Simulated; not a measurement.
# Screening candidate structures of K3RuO3

Method: DFT PBE, scalar-relativistic, plane waves, PAW. Each cell gets a short relaxation within its symmetry: 420 eV, a coarse mesh through Γ, smearing of 0.15 eV, at most 16 steps to 0.08 eV/Å and 0.8 GPa. Magnetic atoms start with parallel moments. Energies are free energies per atom, good to about 0.1 eV/atom between metallic cells, end volumes are rough, and groups of ends are read at 0.1 Å.

The candidates are structure types from databases with the species swapped, cells proposed by chemical analogy and random cells on Wyckoff sites, with guessed sizes. Not shown: 3 further candidates, unfinished, in doubt or set aside.

| # | made from | sites | V start (Å³/atom) |
| --- | --- | --- | --- |
| 1 | random sites (P6/mmm) | K 3f; Ru 1b; O 3g | 24.8 |
| 2 | random sites (R-3m) | K 9e; Ru 3a; O 9d | 22.1 |
| 3 | random sites (P4/mmm) | K 2f, 1d; Ru 1a; O 2e, 1b | 25.0 |
| 4 | random sites (R-3m) | K 9e; Ru 3b; O 9d | 21.3 |
| 5 | random sites (P6/mmm) | K 3g; Ru 1b; O 3f | 20.7 |
| 6 | proposed by analogy (Pm-3m) | K 3c; Ru 1a; O 3d | 19.0 |
| 7 | Ca3PCl3 cell (Pm-3m) | K 3d; Ru 1a; O 3c | 22.0 |
| 8 | proposed by analogy (P4/mmm) | K 2e, 1c; Ru 1a; O 2g, 1d | 20.3 |
| 9 | Ce3GaBr3 cell (Pm-3m) | K 3c; Ru 1b; O 3d | 22.5 |
| 10 | random sites (P6mm) | K 3c; Ru 1a; O 2b, 1a | 20.7 |
| 11 | random sites (R-3m) | K 9d; Ru 3b; O 9e | 24.9 |
| 12 | random sites (Pm-3m) | K 3c; Ru 1a; O 3d | 21.8 |
| 13 | LiCu3O3 cell (Pm-3m) | K 3d; Ru 1b; O 3c | 18.6 |
| 14 | random sites (P6/mmm) | K 3f; Ru 1b; O 2d, 1a | 23.6 |
| 15 | random sites (P6/mmm) | K 3g; Ru 1a; O 3f | 25.7 |
| 16 | random sites (P-62m) | K 2e, 1a; Ru 1b; O 3f | 21.4 |
| 17 | proposed by analogy (Cmcm) | K 4c, 8g; Ru 4c; O 4c, 8g | 20.3 |
| 18 | random sites (P4/mmm) | K 2e, 1c; Ru 1d; O 1a, 2f | 22.5 |
| 19 | proposed by analogy (P6_3/m) | K 6h; Ru 2c; O 6h | 20.3 |

Problem. Which candidates end lowest after the short relaxation, and how do the others rank?

Solution. The lowest end has space group Cmcm (No. 63) and 20.7 Å³/atom; only candidate 17 reaches it. The lowest start before relaxing, candidate 17, is that one. 1 other end lies within 0.1 eV/atom of it, so the top isn't resolved yet.

```
 #  E start (eV/atom)  E end (eV/atom)  end group  V end (Å³/atom)  finished  same end as
17               0.05             0.00       Cmcm             20.7       yes            -
19               0.09             0.03     P6_3/m             21.5       yes            -
 8               0.76             0.37     P4/mmm             24.2       yes            -
10               1.64             0.67     P6/mmm             21.3       yes            -
14               1.10             0.67     P6/mmm             21.3       yes           10
11               1.01             0.70      Pm-3m             17.3       yes            -
 2               0.89             0.70      Pm-3m             17.3       yes           11
12               0.84             0.70      Pm-3m             17.5       yes           11
13               0.73             0.72      Pm-3m             17.3       yes           11
 6               0.74             0.72      Pm-3m             17.4       yes           11
 3               1.41             1.41     P4/mmm             25.2       yes            -
15               1.86             1.77     P6/mmm             18.5       yes            -
 1               1.84             1.78     P6/mmm             19.7       yes           15
 4               1.90             1.87       R-3m             19.5       yes            -
 7               2.04             2.00      Pm-3m             25.6       yes            -
 9               2.03             2.00      Pm-3m             25.1       yes            7
 5               2.27             2.07     P6/mmm             32.9       yes            -
18               2.18             2.17     P4/mmm             24.3       yes            -
16               3.19             2.27     P6/mmm             34.1       yes            -
```

Energies count from the lowest end; groups are read at 0.1 Å. Ends are matched loosely, so a merged end can be a slightly distorted copy, and ends listed apart can be strained forms of one structure.

Other magnetic orders may lie lower. The runs shown took about 7.8 CPU minutes on Intel(R) Xeon(R) 6975P-C (Granite Rapids), a shared host. Some candidate types were left out of the draw beforehand, so a known form may be missing.
